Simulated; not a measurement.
CeN:
```yaml
crystal:
  lattice:
    - [0.00000, 2.49464, 2.49464]
    - [2.49464, 0.00000, 2.49464]
    - [2.49464, 2.49464, 0.00000]
  atoms:
    - { symbol: Ce, position: [0.00000, 0.00000, 0.00000] }
    - { symbol: N, position: [0.50000, 0.50000, 0.50000] }
```

Relaxed with PBEsol. Special points in fractions of this cell's reciprocal vectors: Γ (0.000, 0.000, 0.000); X (0.500, 0.000, 0.500); U (0.625, 0.250, 0.625); K (0.375, 0.375, 0.750); L (0.500, 0.500, 0.500); W (0.500, 0.250, 0.750).

Task: List the band energies nearest the Fermi level at these points for the unnamed program at the PBEsol with spin–orbit coupling level (PAW).

Result: In eV from the Fermi level; about four levels below and three above (degenerate sets whole), none deeper than 8.9 eV; points with the same levels are listed once.

| k | below | above |
|---|---|---|
| Γ | -2.05 -2.05 -2.05 -2.05 | 0.08 0.08 0.96 0.96 |
| X | -1.45 -1.45 -0.72 -0.72 | 0.45 0.45 0.50 0.50 |
| U | -1.17 -1.17 -0.16 -0.16 | 0.42 0.42 0.48 0.48 |
| L | -3.66 -3.66 -3.64 -3.64 | 0.34 0.34 0.38 0.38 |
| W | -1.65 -1.65 -1.26 -1.26 | 0.18 0.18 0.25 0.25 |

Space group Fm-3m (rock salt). The workflow started from an entry of the Crystallography Open Database (COD). Its standing as an ambient phase is unchecked. The cell was relaxed with PBEsol under the symmetry of its start; its stability against distortions is not shown here. The workflow began spin-polarised and lost its moments. The cell computed holds one magnetic atom, so no antiferromagnetic order was within reach. The 4f shell is in the valence. No Hubbard U is applied.

Potentials: the later of the program's two PAW sets.
